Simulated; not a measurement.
Ge₃N₄ in space group P6_3/m (No. 176; Ge on 6h, N on 6h, N on 2c), PBEsol (plane waves, PAW), all energies at zero smearing, with the estimated change up to a 700 eV cutoff added, with one set of potentials and settings (totals compare only within such a set). Cell of 14 atoms (6 Ge, 8 N): -28550.989 eV.

| element | reference phase | E (eV/atom) |
|---|---|---|
| Ge | Fd-3m, 2 atoms in the cell | -4253.4978 |
| N | P2_13, 8 atoms in the cell | -378.4882 |

Formation energy per atom, worked out: (-28550.989 − 6×(-4253.4978) − 8×(-378.4882))/14 = -0.150 eV/atom (-14 kJ per mol of atoms), at 0 K, without zero-point energy or fitted corrections.

The PBEsol relaxation kept the symmetry of its start. The references are the lowest solids computed at this level, not always the standard phases (solids in place of the gases).

Potentials: the later of the program's two PAW sets.
